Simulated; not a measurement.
A run. Input:

Input:
```yaml
crystal:
  lattice:
    - [5.5751029339, 0.0, 0.0]
    - [0.0, 5.5751029339, 0.0]
    - [0.0, 0.0, 5.5751029339]
  atoms:
    - { symbol: N, position: [0.0566104324, 0.0566104324, 0.0566104324] }
    - { symbol: N, position: [0.9433895676, 0.9433895676, 0.9433895676] }
    - { symbol: N, position: [0.4433895676, 0.9433895676, 0.5566104324] }
    - { symbol: N, position: [0.5566104324, 0.0566104324, 0.4433895676] }
    - { symbol: N, position: [0.5566104324, 0.4433895676, 0.9433895676] }
    - { symbol: N, position: [0.4433895676, 0.5566104324, 0.0566104324] }
    - { symbol: N, position: [0.9433895676, 0.5566104324, 0.4433895676] }
    - { symbol: N, position: [0.0566104324, 0.4433895676, 0.5566104324] }
kpoints:
  mp_grid: { grid: [5, 5, 5] }
hamiltonian:
  xc: r2scan
  dispersion: d4
  pseudopotentials: { paw: { folder: ./paw }, kind: paw }
scf:
  occupations: { method: gaussian, width: 0.01 }
relax:
  f_tol: 0.01
  max_steps: 60
  cell: { stress_tol: 0.008 }
output: { eigenvalues: true }
```

Output (shortened):

```
Pseudopotential: N, paw, valence charge 5
Functional definition: r2SCAN
Crystal: 8 atoms, lattice volume = 173.284 Å³
Basis set: ecut = 500 eV, 4385 PW (Γ), exchange–correlation on 180×180×180 points (64 copies of the dense FFT grid, shifted against one another)
Bands: 28, of which v1, the nominal top of the filled ones, is band 20 counted from 1 (19 counted from 0)
Symmetry: 24 space group operations
Space group: Pa-3 (ITA 205), of the structure as read, at distance tolerance 5.6e-5 Å
k-points: 11 of 125
SCF iter   1: F=—  HF=-3081.088056 eV  |F-HF|=—  |Δ(HF+E_count)|=         —  Δρ=9.31e-2  dr2=7.51e0  dr2_τ=2.66e0  ethr=3.10e-3  ⟨swp⟩=6.0  Hψ=1353  notcnv=0
preconditioner: auto → Resta (q_TF=auto, 2.137 Å⁻¹)
SCF iter   2: F=—  HF=-3079.114394 eV  |F-HF|=—  |Δ(HF+E_count)|=    1.97e0  Δρ=4.42e-2  dr2=1.44e0  dr2_τ=5.23e-2  ethr=3.10e-3  ⟨swp⟩=2.6  Hψ=702  notcnv=0  defer=21
SCF iter   3: F=—  HF=-3078.820179 eV  |F-HF|=—  |Δ(HF+E_count)|=   2.94e-1  Δρ=5.69e-3  dr2=2.45e-2  dr2_τ=2.39e-3  ethr=3.10e-3  ⟨swp⟩=3.0  Hψ=522  notcnv=0  defer=21
SCF iter   4: F=—  HF=-3078.831324 eV  |F-HF|=—  |Δ(HF+E_count)|=   1.11e-2  Δρ=5.60e-4  dr2=7.00e-4  dr2_τ=5.11e-5  ethr=6.12e-5  ⟨swp⟩=2.1  Hψ=554  notcnv=0  defer=21
SCF iter   5: F=—  HF=-3078.832720 eV  |F-HF|=—  |Δ(HF+E_count)|=   1.40e-3  Δρ=1.59e-4  dr2=2.76e-5  dr2_τ=7.92e-6  ethr=1.75e-6  ⟨swp⟩=2.0  Hψ=530  notcnv=0  defer=21
SCF iter   6: F=—  HF=-3078.832742 eV  |F-HF|=—  |Δ(HF+E_count)|=   2.17e-5  Δρ=1.62e-5  dr2=5.96e-7  dr2_τ=1.51e-8  ethr=6.91e-8  ⟨swp⟩=2.0  Hψ=487  notcnv=0  defer=21
SCF iter   7: F=-3078.832745 eV  HF=-3078.832745 eV  |F-HF|=4.98e-8  |Δ(HF+E_count)|=   3.20e-6  Δρ=3.88e-6  dr2=1.74e-8  dr2_τ=1.76e-9  ethr=2.50e-10  ⟨swp⟩=9.7  Hψ=1538  notcnv=0
SCF 1 converged in 7 iterations: F = -3078.832745 eV  dr2 = 1.74e-8
relax step   1: F+E_penalty+E_count = -3078.83274524 eV  Δ(F+E_penalty+E_count) = +0.000e0 eV  max|allowed force component| = 5.825e-3 eV/Å  Δτ_max = 0.0000 Å  P = +0.014 GPa  Ω = 173.284 Å³  (7 SCF iters, dr2 threshold 1.00e-7 eV, accepted)
Crystal: 8 atoms, lattice volume = 173.780 Å³
iter 1 solved again at ethr=2.15e-7 eV; its pass at ethr=3.10e-3 eV (dr2=8.60e-5 eV) is discarded
SCF iter   1: F=—  HF=-3078.832417 eV  |F-HF|=—  |Δ(HF+E_count)|=         —  Δρ=2.69e-4  dr2=5.28e-5  dr2_τ=1.55e-4  ethr=2.15e-7  ⟨swp⟩=2.0  Hψ=1406  notcnv=0
preconditioner: auto → Resta (q_TF=auto, 2.136 Å⁻¹)
SCF iter   2: F=—  HF=-3078.832647 eV  |F-HF|=—  |Δ(HF+E_count)|=   2.29e-4  Δρ=1.45e-4  dr2=1.17e-5  dr2_τ=1.65e-6  ethr=1.32e-7  ⟨swp⟩=2.0  Hψ=614  notcnv=0
SCF iter   3: F=—  HF=-3078.832654 eV  |F-HF|=—  |Δ(HF+E_count)|=   7.50e-6  Δρ=2.04e-5  dr2=5.38e-7  dr2_τ=5.48e-8  ethr=2.94e-8  ⟨swp⟩=2.0  Hψ=528  notcnv=0
SCF iter   4: F=—  HF=-3078.832599 eV  |F-HF|=—  |Δ(HF+E_count)|=   5.52e-5  Δρ=3.75e-6  dr2=2.52e-8  dr2_τ=1.46e-9  ethr=1.35e-9  ⟨swp⟩=2.0  Hψ=469  notcnv=0
SCF iter   5: F=—  HF=-3078.832599 eV  |F-HF|=—  |Δ(HF+E_count)|=   6.18e-8  Δρ=9.07e-7  dr2=1.03e-9  dr2_τ=1.17e-10  ethr=6.31e-11  ⟨swp⟩=2.0  Hψ=484  notcnv=0
SCF iter   6: F=-3078.832599 eV  HF=-3078.832599 eV  |F-HF|=5.91e-11  |Δ(HF+E_count)|=   4.30e-9  Δρ=7.88e-8  dr2=1.14e-11  dr2_τ=5.68e-13  ethr=1.20e-12  ⟨swp⟩=4.7  Hψ=993  notcnv=0
SCF 2 converged in 6 iterations: F = -3078.832599 eV  dr2 = 1.14e-11
relax step   2: F+E_penalty+E_count = -3078.83259883 eV  Δ(F+E_penalty+E_count) = +1.464e-4 eV  max|allowed force component| = 1.665e-3 eV/Å  Δτ_max = 0.0006 Å  P = +0.024 GPa  Ω = 173.780 Å³  energy of the carried Pulay correction = -2.212e-4 eV  (6 SCF …
Crystal: 8 atoms, lattice volume = 175.153 Å³
Basis set: ecut = 500 eV, 4457 PW (Γ), exchange–correlation on 180×180×180 points (64 copies of the dense FFT grid, shifted against one another)
iter 1 solved again at ethr=1.86e-6 eV; its pass at ethr=3.10e-3 eV (dr2=7.42e-4 eV) is discarded
SCF iter   1: F=—  HF=-3078.830120 eV  |F-HF|=—  |Δ(HF+E_count)|=         —  Δρ=7.59e-4  dr2=4.71e-4  dr2_τ=1.18e-3  ethr=1.86e-6  ⟨swp⟩=2.1  Hψ=1449  notcnv=0
preconditioner: auto → Resta (q_TF=auto, 2.133 Å⁻¹)
SCF iter   2: F=—  HF=-3078.832102 eV  |F-HF|=—  |Δ(HF+E_count)|=   1.98e-3  Δρ=3.98e-4  dr2=9.72e-5  dr2_τ=1.25e-5  ethr=1.18e-6  ⟨swp⟩=2.1  Hψ=617  notcnv=0
SCF iter   3: F=—  HF=-3078.832128 eV  |F-HF|=—  |Δ(HF+E_count)|=   2.63e-5  Δρ=6.18e-5  dr2=4.38e-6  dr2_τ=3.56e-7  ethr=2.43e-7  ⟨swp⟩=2.1  Hψ=529  notcnv=0
SCF iter   4: F=—  HF=-3078.832129 eV  |F-HF|=—  |Δ(HF+E_count)|=   5.93e-7  Δρ=9.89e-6  dr2=1.80e-7  dr2_τ=1.15e-8  ethr=1.09e-8  ⟨swp⟩=3.0  Hψ=528  notcnv=0
SCF iter   5: F=—  HF=-3078.832078 eV  |F-HF|=—  |Δ(HF+E_count)|=   5.16e-5  Δρ=2.53e-6  dr2=8.21e-9  dr2_τ=7.58e-10  ethr=4.51e-10  ⟨swp⟩=2.0  Hψ=484  notcnv=0
SCF iter   6: F=-3078.832078 eV  HF=-3078.832078 eV  |F-HF|=4.89e-10  |Δ(HF+E_count)|=   3.56e-8  Δρ=2.06e-7  dr2=8.28e-11  dr2_τ=4.72e-12  ethr=3.59e-12  ⟨swp⟩=5.0  Hψ=1175  notcnv=0
SCF 3 converged in 6 iterations: F = -3078.832078 eV  dr2 = 8.28e-11
relax step   3: F+E_penalty+E_count = -3078.83207757 eV  Δ(F+E_penalty+E_count) = +5.213e-4 eV  max|allowed force component| = 2.577e-3 eV/Å  Δτ_max = 0.0014 Å  P = +0.007 GPa  Ω = 175.153 Å³  energy of the carried Pulay correction = -8.305e-4 eV  (6 SCF …
Crystal: 8 atoms, lattice volume = 175.153 Å³
iter 1 solved again at ethr=1.09e-7 eV; its pass at ethr=3.10e-3 eV (dr2=4.35e-5 eV) is discarded
SCF iter   1: F=—  HF=-3078.831867 eV  |F-HF|=—  |Δ(HF+E_count)|=         —  Δρ=1.00e-4  dr2=4.55e-7  dr2_τ=6.22e-7  ethr=1.09e-7  ⟨swp⟩=3.3  Hψ=2330  notcnv=0
preconditioner: auto → Resta (q_TF=auto, 2.133 Å⁻¹)
SCF iter   2: F=—  HF=-3078.832830 eV  |F-HF|=—  |Δ(HF+E_count)|=   9.63e-4  Δρ=5.03e-5  dr2=1.08e-7  dr2_τ=2.74e-6  ethr=1.14e-9  ⟨swp⟩=2.0  Hψ=573  notcnv=0
SCF iter   3: F=—  HF=-3078.832833 eV  |F-HF|=—  |Δ(HF+E_count)|=   2.65e-6  Δρ=8.99e-6  dr2=6.05e-9  dr2_τ=8.55e-8  ethr=2.69e-10  ⟨swp⟩=2.0  Hψ=528  notcnv=0
SCF iter   4: F=—  HF=-3078.832833 eV  |F-HF|=—  |Δ(HF+E_count)|=   2.15e-8  Δρ=8.15e-7  dr2=6.49e-10  dr2_τ=1.32e-10  ethr=1.51e-11  ⟨swp⟩=2.0  Hψ=528  notcnv=0
SCF iter   5: F=—  HF=-3078.832833 eV  |F-HF|=—  |Δ(HF+E_count)|=   1.96e-9  Δρ=6.53e-8  dr2=6.84e-12  dr2_τ=2.26e-12  ethr=1.62e-12  ⟨swp⟩=2.0  Hψ=516  notcnv=0
SCF iter   6: F=-3078.832833 eV  HF=-3078.832833 eV  |F-HF|=3.18e-12  |Δ(HF+E_count)|=  5.28e-11  Δρ=1.85e-8  dr2=5.00e-13  dr2_τ=2.79e-13  ethr=1.00e-12  ⟨swp⟩=5.2  Hψ=1226  notcnv=0
SCF 4 converged in 6 iterations: F = -3078.832833 eV  dr2 = 5.00e-13
relax step   4: F+E_penalty+E_count = -3078.83283297 eV  Δ(F+E_penalty+E_count) = -7.554e-4 eV  max|allowed force component| = 1.743e-3 eV/Å  Δτ_max = 0.0000 Å  P = +0.005 GPa  Ω = 175.153 Å³  stress off target by 4.94e-3 GPa  SCF on the basis re-selected at …
basis re-selected at this cell: Δ(F+E_penalty+E_count) = -7.554e-4 eV, ΔP = -0.002 GPa vs the last step
the relaxation is at rest under the 24 symmetry operations that the run kept from its start: a minimum is not shown …
SCF converged after 6 iterations
Free energy (F): -3078.832833 eV
Harris-Foulkes:  -3078.832833 eV  (|F-HF|=3.18e-12)
Internal energy: -3078.832833 eV  (E = F + TS)
E sigma→0 (E₀):  -3078.832833 eV
Fermi energy:    -1.969572 eV
--- Per-component energies (eV) ---
  E_band       = -449.604158
  E_kinetic    = 985.753764
  E_local      = -2850.205915  (includes V_loc(G=0)·N_el)
  E_nonlocal   = 295.572179
  E_hartree    = 942.320627
  E_xc         = -447.085164
  E_vxc        = -640.533806  (∫ρ·V_xc dr)
  E_paw        = -1039.309565  (= ΣΔE_a)
  E_vpaw       = -169.564537  (= ΣTr[D̂ρ^β])
  E_aug_tail   = 0.000118  (compensation charges beyond the density's cutoff)
  E_vtau       = 44.732751  (kinetic-family band-sum trace: ∫τ·v_τ [+ j·A + Jᵃ·Aᵃ] dr)
  E_ewald      = -965.443350
  E_disp       = -0.199009  (pairwise vdW)
  E_core_change = -0.236519  (= ΣΔE_core)
  E_smearing   =  0.000000  (= −TS)
  E_closure    = 0.000000  (closes the sum)
  Σ components = -3078.832833   (vs F -3078.832833, Δ=0.00e0)
  [band-id]    e_kinetic+e_local+e_nonlocal+2·e_hartree+e_vxc+e_vpaw+e_augmentation_tail+e_vtau = -449.604190   (vs E_band -449.604158, Δ=-3.16e-5)
--- Forces (eV/Å), atoms counted from 1 ---
  atom   1  N      0.00174334     0.00174334     0.00174334
  atom   2  N     -0.00174334    -0.00174334    -0.00174334
  atom   3  N     -0.00174334    -0.00174334     0.00174334
  atom   4  N      0.00174334     0.00174334    -0.00174334
  atom   5  N      0.00174334    -0.00174334    -0.00174334
  atom   6  N     -0.00174334     0.00174334     0.00174334
  atom   7  N     -0.00174334     0.00174334    -0.00174334
  atom   8  N      0.00174334    -0.00174334     0.00174334
  max |Σ_I F_I| component: 4.34e-19 eV/Å
--- Stress (GPa, compression-positive) ---
        0.004944       0.000000       0.000000
        0.000000       0.004944       0.000000
        0.000000       0.000000       0.004944
  P = ⅓ Tr σ = 0.0049 GPa (0.049 kbar)
--- Band table (eV; the first three rows and the last of 11) ---
  k-point 0: bands = ["-25.2284", "-25.1667", "-25.1667", "-25.1667", "-9.8188", "-9.8188", "-9.8188", "-9.6473", "-7.6738", "-7.6738", "-7.6738", "-7.4718", "-7.4718", "-7.2909", "-7.2909", "-7.2909", "-6.9314", "-6.0555", "-6.0555", "-6.0555", "2.0923", …
  k-point 1: bands = ["-25.2225", "-25.1726", "-25.1667", "-25.1667", "-9.8150", "-9.8139", "-9.8018", "-9.6631", "-7.6935", "-7.6696", "-7.6636", "-7.4999", "-7.4598", "-7.4141", "-7.3204", "-7.3127", "-6.7337", "-6.0939", "-6.0466", "-6.0461", "2.1710", …
  k-point 2: bands = ["-25.2070", "-25.1880", "-25.1666", "-25.1666", "-9.8079", "-9.8068", "-9.7580", "-9.7050", "-7.7207", "-7.7006", "-7.6273", "-7.5647", "-7.4606", "-7.4223", "-7.3931", "-7.3657", "-6.4446", "-6.2204", "-6.0320", "-6.0315", "2.3311", …
  k-point 10: bands = ["-25.1862", "-25.1803", "-25.1803", "-25.1803", "-9.8096", "-9.8096", "-9.8048", "-9.7936", "-7.7077", "-7.6613", "-7.6583", "-7.6583", "-7.3283", "-7.3283", "-7.2930", "-7.2930", "-6.2900", "-6.2252", "-6.2252", "-6.2160", "2.6944", …
--- Relaxed structure (3 steps of the walk, 3 accepted, 1 SCFs on fresh bases) ---
  F+E_penalty+E_count = -3078.83283297 eV   max|allowed force component| = 1.743e-3 eV/Å   (the final SCF, on the basis selected at the relaxed cell)
  cell:  # Å, volume = 175.1526 Å³
    - [5.59507045127198, 0.0, 0.0]
    - [0.0, 5.59507045127198, 0.0]
    - [0.0, 0.0, 5.59507045127198]
  atoms:
    - { symbol: N, position: [0.05640498816293355, 0.05640498816293355, 0.05640498816293355] }
    - { symbol: N, position: [0.9435950118370664, 0.9435950118370664, 0.9435950118370664] }
    - { symbol: N, position: [0.4435950118370664, 0.9435950118370664, 0.5564049881629335] }
    - { symbol: N, position: [0.5564049881629335, 0.05640498816293355, 0.4435950118370664] }
    - { symbol: N, position: [0.5564049881629335, 0.4435950118370664, 0.9435950118370664] }
    - { symbol: N, position: [0.4435950118370664, 0.5564049881629335, 0.05640498816293355] }
    - { symbol: N, position: [0.9435950118370664, 0.5564049881629335, 0.4435950118370664] }
    - { symbol: N, position: [0.05640498816293355, 0.4435950118370664, 0.5564049881629335] }
```

Cost: very roughly 27 core-seconds on shared cores.

The r²SCAN+D4 relaxation kept the symmetry of its start. The substance is a gas or liquid at ambient conditions; this is its low-temperature solid.

Potentials: the earlier of the program's two PAW sets. The files were generated under PBE; for other functionals the program regenerates the frozen cores, and for LDA and PBEsol the local potential too.

The program is a plane-wave DFT code.
